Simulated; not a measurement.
Ca$_{3}$GeO (space group Imma)

```xyz
10
Lattice="-3.2999 4.6669 3.3113 3.2999 -4.6669 3.3113 3.2999 4.6669 -3.3113" Properties=species:S:1:pos:R:3 pbc="T T T"
Ca    -1.6500     4.8431     1.6556
Ca     1.6500     4.4907    -1.6556
Ca     1.6500    -0.1762     1.6556
Ca     1.6500     4.8431     1.6556
Ca     0.0000     2.3335     3.0653
Ca     3.2999     2.3335     0.2459
Ge     3.2999    -2.3335     3.3055
Ge     0.0000     7.0004     0.0057
O      3.2999     0.0000     0.0000
O      0.0000     0.0000     3.3113
```

The slice is a (010) plane (indices of the conventional cell) through the point (0.287, 0.537, 0.750) (fractional), spanned by u = [011] and v = [110] in vectors of this cell: u (6.60 Å) and v (6.62 Å, at 90° to u). It covers one period; positions are fractions (u, v).

Computed with PBEsol (plane waves to 420 eV, PAW, scalar-relativistic). k mesh 7×7×7. These are valence fields of a PAW run, semicore shells included where kept as valence: close to a nucleus they are smooth pseudo fields. At this level Ca3GeO has a very small direct gap of 0.03 eV at Γ. Ca3GeO was relaxed with its symmetry unable to fall. This structure of Ca3GeO comes from the Materials Project and wasn't matched to a measured cell, so whether it has been observed is unchecked.

Predict the map of the electron localisation function (ELF) on the slice.


```
v \ u  0.00  0.14  0.29  0.43  0.57  0.71  0.86
-----  ----  ----  ----  ----  ----  ----  ----
0.86   0.57  0.05  0.65  0.40  0.40  0.65  0.05
0.71   0.66  0.50  0.34  0.64  0.64  0.34  0.50
0.57   0.33  0.60  0.28  0.25  0.25  0.28  0.60
0.43      x  0.46  0.14     x     x  0.14  0.46
0.29   0.60  0.65  0.18  0.25  0.26  0.18  0.65
0.14   0.46  0.05  0.50  0.65  0.65  0.50  0.05
0.00      x  0.53  0.68  0.14  0.14  0.68  0.53
```

Values: electron localisation function (ELF). Points within 0.5 Å of a nucleus are blanked (x), as the pseudised field means little there.
